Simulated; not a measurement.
**AcS in the CsCl-type structure**

Computed with an electronic-structure code (plane waves, PAW, 600 eV cutoff): r²SCAN, scalar-relativistic, no spin polarisation, 10×10×10 k-mesh, Gaussian smearing of 0.05 eV; PAW files: the program's generated set soft_2.

```
Ac S
1.0
     3.71752    0.00000    0.00000
     0.00000    3.71752    0.00000
     0.00000    0.00000    3.71752
Ac S
1 1
Cartesian
  0.0000 0.0000 0.0000
  1.8588 1.8588 1.8588
```

This is a trial structure made by placing the elements on a prototype's sites, so it needn't be the stable form.

Cell and atoms are those of this level's equilibrium.

The cell has space group Pm-3m (read at 0.01 Å). In it the stress is 0.00, 0.00, 0.00, 0.00, 0.00, 0.00 GPa and the largest force component 0.000 eV/Å. Each change below starts from this cell, without further relaxation. Stress is in GPa, positive in compression, in the order xx, yy, zz, yz, xz, xy; energies are counted from the cell above and are free energies with the smearing's entropy, which match forces and stress in a metal.

Question: One atom was moved along a Cartesian axis, and these forces appeared. Which atom, and about how far?
| atom | Fx (eV/Å) | Fy | Fz |
| --- | --- | --- | --- |
| Ac1 | 0.000 | 0.227 | 0.000 |
| S2 | 0.000 | -0.227 | 0.000 |

Answer: Atom 2 (S) is moved by 0.08 Å along y; the energy changes by 9.1 meV per cell. Moving the other atom the opposite way is the same thing.

Question: A single strain component, atoms carried along, gave the stress 0.04, 0.01, 0.04, 0.00, 0.45, 0.00. Which component, and about how large?

Answer: An engineering strain of -2 % in xz; the energy changes by 1.4 meV per cell.

Question: All atoms and the cell are disturbed at random:
```
CELL_PARAMETERS angstrom
3.68723 -0.02960 0.00562
-0.02960 3.71527 0.01733
0.00562 0.01733 3.72161
ATOMIC_POSITIONS crystal
Ac 0.97526 0.98967 0.00373
S 0.52474 0.51033 0.49627
```
Give the energy change, the stress and the forces.

Answer: 65.9 meV per cell; stress 1.41, 1.54, 1.61, -0.45, -0.41, 1.09 GPa.
```
atom  Fx (eV/Å)      Fy      Fz
 Ac1      0.560   0.313  -0.122
  S2     -0.560  -0.313   0.121
```

Spin–orbit coupling, which matters for such heavy elements, is left out. The cell is a metal with an odd number of electrons, and spin polarisation wasn't tried.

Time and hardware: 4 timed runs behind this (r2SCAN single point; inputs of 2 atoms) took 24 to 84 s of wall time each, on 2 threads (processor not recorded). The program was a development build.
